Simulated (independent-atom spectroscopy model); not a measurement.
Simulated ion backscattering from a thin film (Rutherford cross sections with L'Ecuyer screening, mean atomic weights, no energy loss or resonances); ideal resolution, and atoms about as light as the ion give no peak. Conditions: 1.5 MeV ⁴He ions, scattering angle 150°.

Q: Which composition gives this spectrum?

```
energy (keV)  relative intensity
         878                 3.8
        1162                46.7
        1348               100.0
```

In this model the signal per atom, relative to the largest, is 0.0570 for the peak at 878, 0.234 for the peak at 1162, 1.00 for the peak at 1348.

A. Ce₂Si₅Ni₁₇
B. Ce₃Si₂Ni₆
C. CeSiNi₄
D. Ce₃Si₄Ni₄

A: B. Assignments: 878 Si, 1162 Ni, 1348 Ce. Intensity over signal per atom gives Si 3.8/0.0570 ≈ 67, Ni 46.7/0.234 ≈ 200, Ce 100.0/1.00 ≈ 100, in the ratio 2 : 6 : 3.
